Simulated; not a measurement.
Input:

Input:
```yaml
crystal:
  lattice:
    - [-2.795, 2.795, 2.795]
    - [2.795, -2.795, 2.795]
    - [2.795, 2.795, -2.795]
  atoms:
    - { symbol: Rb, position: [0.0, 0.0, 0.0] }
kpoints:
  mp_grid: { grid: [8, 8, 8] }
basis: { xc_grid: 2 }
hamiltonian:
  xc: pbe
  dispersion: d3bj
  pseudopotentials: { kind: paw }
scf:
  occupations: { method: gaussian, width: 0.1 }
relax:
  f_tol: 0.02
  max_steps: 150
  cell: {}
output: { eigenvalues: true }
```

Output (shortened):

```
Pseudopotential: Rb, paw, valence charge 9
Functional definition: PBE
Crystal: 1 atoms, lattice volume = 87.338 Å³
Basis set: ecut = 420 eV, 1721 PW (Γ), exchange–correlation on 72×72×72 points (8 copies of the dense FFT grid, shifted against one another)
Bands: 9, of which v1, the nominal top of the filled ones, is band 5 counted from 1 (4 counted from 0)
Symmetry: 48 space group operations
Space group: Im-3m (ITA 229), of the structure as read, at distance tolerance 4.4e-5 Å
k-points: 29 of 512
SCF iter   1: F=—  HF=-3267.450356 eV  |F-HF|=—  |Δ(HF+E_count)|=         —  Δρ=1.30e-4  dr2=1.04e-5  ethr=1.77e-3  ⟨swp⟩=7.0  Hψ=2155  notcnv=0
preconditioner: auto → none
SCF iter   2: F=—  HF=-3267.450992 eV  |F-HF|=—  |Δ(HF+E_count)|=   6.36e-4  Δρ=7.61e-5  dr2=2.68e-6  ethr=1.15e-7  ⟨swp⟩=3.7  Hψ=802  notcnv=0
SCF iter   3: F=—  HF=-3267.450991 eV  |F-HF|=—  |Δ(HF+E_count)|=   1.63e-6  Δρ=3.56e-5  dr2=4.41e-7  ethr=2.97e-8  ⟨swp⟩=2.6  Hψ=384  notcnv=0
iter 4 did not close the SCF: its close was put off for the readings that it lacked (scf_convergence_deferred on its scf_iter line)
SCF iter   4: F=-3267.450991 eV  HF=-3267.450991 eV  |F-HF|=9.20e-9  |Δ(HF+E_count)|=   5.50e-8  Δρ=4.16e-6  dr2=1.14e-8  ethr=4.90e-9  ⟨swp⟩=2.0  Hψ=355  notcnv=0
iter 5 did not close the SCF: its close was put off for the readings that it lacked (scf_convergence_deferred on its scf_iter line)
SCF iter   5: F=-3267.450991 eV  HF=-3267.450991 eV  |F-HF|=4.09e-10  |Δ(HF+E_count)|=   1.20e-8  Δρ=1.29e-6  dr2=1.15e-9  ethr=1.27e-10  ⟨swp⟩=2.2  Hψ=381  notcnv=0
SCF iter   6: F=-3267.450991 eV  HF=-3267.450991 eV  |F-HF|=2.05e-11  |Δ(HF+E_count)|=  5.12e-10  Δρ=2.95e-7  dr2=7.50e-11  ethr=1.28e-11  ⟨swp⟩=3.4  Hψ=1042  notcnv=0
SCF 1 converged in 6 iterations: F = -3267.450991 eV  dr2 = 7.50e-11
relax step   1: F+E_penalty+E_count = -3267.45099089 eV  Δ(F+E_penalty+E_count) = +0.000e0 eV  max|allowed force component| = 0.000e0 eV/Å  Δτ_max = 0.0000 Å  P = -0.051 GPa  Ω = 87.338 Å³  (6 SCF iters, dr2 threshold 1.00e-7 eV, accepted)
Crystal: 1 atoms, lattice volume = 87.196 Å³
iter 1 solved again at ethr=2.87e-9 eV; its pass at ethr=3.10e-3 eV (dr2=2.59e-7 eV) is discarded
SCF iter   1: F=—  HF=-3267.451034 eV  |F-HF|=—  |Δ(HF+E_count)|=         —  Δρ=4.79e-6  dr2=5.01e-8  ethr=2.87e-9  ⟨swp⟩=3.5  Hψ=2506  notcnv=0
preconditioner: auto → Kerker (q_TF=auto, 1.869 Å⁻¹)
SCF iter   2: F=—  HF=-3267.451034 eV  |F-HF|=—  |Δ(HF+E_count)|=   1.32e-7  Δρ=3.00e-6  dr2=2.34e-8  ethr=5.56e-10  ⟨swp⟩=1.0  Hψ=264  notcnv=0
SCF iter   3: F=-3267.451034 eV  HF=-3267.451034 eV  |F-HF|=4.56e-10  |Δ(HF+E_count)|=   3.74e-9  Δρ=1.10e-6  dr2=1.75e-9  ethr=7.26e-11  ⟨swp⟩=3.2  Hψ=1029  notcnv=0
SCF 2 converged in 3 iterations: F = -3267.451034 eV  dr2 = 1.75e-9
relax step   2: F+E_penalty+E_count = -3267.45103421 eV  Δ(F+E_penalty+E_count) = -4.331e-5 eV  max|allowed force component| = 0.000e0 eV/Å  Δτ_max = 0.0000 Å  P = -0.046 GPa  Ω = 87.196 Å³  energy of the carried Pulay correction = +9.618e-8 eV  (3 SCF iters, …
Crystal: 1 atoms, lattice volume = 85.858 Å³
iter 1 solved again at ethr=1.65e-7 eV; its pass at ethr=3.10e-3 eV (dr2=1.49e-5 eV) is discarded
SCF iter   1: F=—  HF=-3267.451227 eV  |F-HF|=—  |Δ(HF+E_count)|=         —  Δρ=4.57e-5  dr2=4.54e-6  ethr=1.65e-7  ⟨swp⟩=3.1  Hψ=2491  notcnv=0
preconditioner: auto → Kerker (q_TF=auto, 1.873 Å⁻¹)
SCF iter   2: F=—  HF=-3267.451226 eV  |F-HF|=—  |Δ(HF+E_count)|=   6.12e-8  Δρ=2.84e-5  dr2=2.09e-6  ethr=5.04e-8  ⟨swp⟩=1.0  Hψ=261  notcnv=0
SCF iter   3: F=—  HF=-3267.451232 eV  |F-HF|=—  |Δ(HF+E_count)|=   5.53e-6  Δρ=1.04e-5  dr2=1.60e-7  ethr=2.32e-8  ⟨swp⟩=2.6  Hψ=378  notcnv=0
SCF iter   4: F=—  HF=-3267.451226 eV  |F-HF|=—  |Δ(HF+E_count)|=   5.88e-6  Δρ=2.17e-6  dr2=4.41e-9  ethr=1.78e-9  ⟨swp⟩=1.7  Hψ=339  notcnv=0
SCF iter   5: F=—  HF=-3267.451226 eV  |F-HF|=—  |Δ(HF+E_count)|=   4.93e-9  Δρ=4.87e-7  dr2=2.84e-10  ethr=4.90e-11  ⟨swp⟩=2.3  Hψ=373  notcnv=0
SCF iter   6: F=-3267.451226 eV  HF=-3267.451226 eV  |F-HF|=2.41e-11  |Δ(HF+E_count)|=  2.47e-10  Δρ=9.38e-8  dr2=9.69e-12  ethr=1.00e-12  ⟨swp⟩=4.5  Hψ=1179  notcnv=0
SCF 3 converged in 6 iterations: F = -3267.451226 eV  dr2 = 9.69e-12
relax step   3: F+E_penalty+E_count = -3267.45122612 eV  Δ(F+E_penalty+E_count) = -1.919e-4 eV  max|allowed force component| = 0.000e0 eV/Å  Δτ_max = 0.0000 Å  P = +0.001 GPa  Ω = 85.858 Å³  energy of the carried Pulay correction = +1.010e-6 eV  (6 SCF iters, accepted)
Crystal: 1 atoms, lattice volume = 85.858 Å³
iter 1 solved again at ethr=9.75e-8 eV; its pass at ethr=3.10e-3 eV (dr2=8.77e-6 eV) is discarded
SCF iter   1: F=—  HF=-3267.451223 eV  |F-HF|=—  |Δ(HF+E_count)|=         —  Δρ=1.36e-6  dr2=1.91e-10  ethr=9.75e-8  ⟨swp⟩=4.2  Hψ=3124  notcnv=0
preconditioner: auto → Kerker (q_TF=auto, 1.873 Å⁻¹)
SCF iter   2: F=—  HF=-3267.451225 eV  |F-HF|=—  |Δ(HF+E_count)|=   2.20e-6  Δρ=7.73e-7  dr2=6.08e-11  ethr=2.12e-12  ⟨swp⟩=3.4  Hψ=514  notcnv=0
SCF iter   3: F=-3267.451225 eV  HF=-3267.451225 eV  |F-HF|=2.27e-12  |Δ(HF+E_count)|=  6.64e-11  Δρ=8.72e-8  dr2=2.08e-12  ethr=1.00e-12  ⟨swp⟩=6.5  Hψ=1585  notcnv=0
SCF 4 converged in 3 iterations: F = -3267.451225 eV  dr2 = 2.08e-12
relax step   4: F+E_penalty+E_count = -3267.45122516 eV  Δ(F+E_penalty+E_count) = +9.588e-7 eV  max|allowed force component| = 0.000e0 eV/Å  Δτ_max = 0.0000 Å  P = +0.001 GPa  Ω = 85.858 Å³  stress off target by 1.12e-3 GPa  SCF on the basis re-selected at …
basis re-selected at this cell: Δ(F+E_penalty+E_count) = +9.588e-7 eV, ΔP =  0.000 GPa vs the last step
SCF converged after 3 iterations
Stability not checked: this state was not tested for a lower state beside it, because too few of the mixer's solves of this state at the end of the SCF gave a …
Free energy (F): -3267.451225 eV
Harris-Foulkes:  -3267.451225 eV  (|F-HF|=2.27e-12)
Internal energy: -3267.443696 eV  (E = F + TS)
E sigma→0 (E₀):  -3267.447461 eV
Entropy (-TS):   -0.007529 eV (-7.529 meV/atom)
Fermi energy:    2.220074 eV
--- Per-component energies (eV) ---
  E_band       = -116.485525
  E_kinetic    = 190.890248
  E_local      = -696.552968  (includes V_loc(G=0)·N_el)
  E_nonlocal   = 173.636846
  E_hartree    = 193.896193
  E_xc         = -129.338862
  E_vxc        = -135.269638  (∫ρ·V_xc dr)
  E_paw        = -2618.028738  (= ΣΔE_a)
  E_vpaw       = -36.982412  (= ΣTr[D̂ρ^β])
  E_aug_tail   = -0.000001  (compensation charges beyond the density's cutoff)
  E_ewald      = -381.838660
  E_disp       = -0.107755  (pairwise vdW)
  E_smearing   = -0.007529  (= −TS)
  E_closure    = 0.000000  (closes the sum)
  Σ components = -3267.451225   (vs F -3267.451225, Δ=0.00e0)
  [band-id]    e_kinetic+e_local+e_nonlocal+2·e_hartree+e_vxc+e_vpaw+e_augmentation_tail = -116.485537   (vs E_band -116.485525, Δ=-1.19e-5)
--- Forces (eV/Å), atoms counted from 1 ---
  atom   1  Rb     0.00000000     0.00000000     0.00000000
  max |Σ_I F_I| component: 0.0 eV/Å
--- Stress (GPa, compression-positive) ---
        0.001120       0.000000       0.000000
        0.000000       0.001120       0.000000
        0.000000       0.000000       0.001120
  P = ⅓ Tr σ = 0.0011 GPa (0.011 kbar)
--- Band table (eV; the first three rows and the last of 29) ---
  k-point 0: bands = ["-26.6790", "-10.7152", "-10.7152", "-10.7152", "0.1432", "5.9244", "5.9244", "5.9244", "6.8988"]
  k-point 1: bands = ["-26.6782", "-10.7328", "-10.7209", "-10.7152", "0.3367", "5.5974", "5.6750", "6.1059", "6.6329"]
  k-point 2: bands = ["-26.6762", "-10.7746", "-10.7346", "-10.7153", "0.8870", "4.6857", "5.2330", "6.6372", "6.7192"]
  k-point 28: bands = ["-26.6690", "-10.7984", "-10.7984", "-10.7984", "3.4098", "3.4098", "5.5948", "5.5948", "5.5948"]
--- Relaxed structure (3 steps of the walk, 3 accepted, 1 SCFs on fresh bases) ---
  F+E_penalty+E_count = -3267.45122516 eV   max|allowed force component| = 0.000e0 eV/Å   (the final SCF, on the basis selected at the relaxed cell)
  cell:  # Å, volume = 85.8580 Å³
    - [-2.7791170980234936, 2.7791170980234936, 2.7791170980234936]
    - [2.7791170980234936, -2.7791170980234936, 2.7791170980234936]
    - [2.7791170980234936, 2.7791170980234936, -2.7791170980234936]
  atoms:
    - { symbol: Rb, position: [0.0, 0.0, 0.0] }
```

Cost: very roughly 6 core-seconds on shared cores.

The PBE+D3(BJ) relaxation kept the symmetry of its start. The pairwise dispersion correction was not fitted to metals. Scalar-relativistic: spin–orbit coupling is off unless named, which matters more the heavier the elements.

Potentials: the later of the program's two PAW sets.

The program is a plane-wave DFT code.
